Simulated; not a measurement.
# Ni: computed property card

Ni:
```xyz
1
Lattice="2.3047 0.0000 0.0000 0.0000 2.3047 0.0000 0.0000 0.0000 2.3047" Properties=species:S:1:pos:R:3 pbc="T T T"
Ni     0.0000     0.0000     0.0000
```
Starting moments (μB, in the order of the atoms Ni): 0.9.

Space group Pm-3m (No. 221), simple cubic; conventional cell a = b = c = 2.3047 Å, α = β = γ = 90.00°.

Method: the unnamed program at the r²SCAN level (PAW). The cell and atoms are relaxed at this level. Other levels are named where they apply.

### Cell and energy

| Property | Value |
|---|---|
| Volume per atom | 12.24 Å³ |
| Density | 7.96 g/cm³ |

### Electronic structure

| Property | Value |
|---|---|
| Electronic character | metallic (no gap) |
| Density of states at the Fermi level | 1.8 states/eV per atom (mean over ±0.08 eV) |

### Magnetism

| Item | Value |
|---|---|
| Magnetic order | ferromagnetic |
| Net moment | 0.83 μB per atom |

### Mechanics

| Property | Result |
|---|---|
| Bulk modulus (Birch–Murnaghan fit) | 154 GPa |
| Pressure derivative B′ | 3.5 |

A made-up cell: these elements were put on the sites of a structure type; neither database checked (COD, Materials Project) lists it. It is not the phase usual at ambient conditions (space group No. 225). The cell was relaxed with r²SCAN under the symmetry of its start; whether a distortion lowers the energy is not shown. Spin order of the final state: ferromagnetic, chosen from 3 collinear starts compared on coarse meshes (ties went to the first, and starts can fall back to one state), not a proven ground state. Other orbital occupations within this spin state were not tried. For itinerant 3d metals, meta-GGAs of the SCAN family and hybrids are commonly reported to give too large moments.

Potentials: the later of the program's two PAW sets.
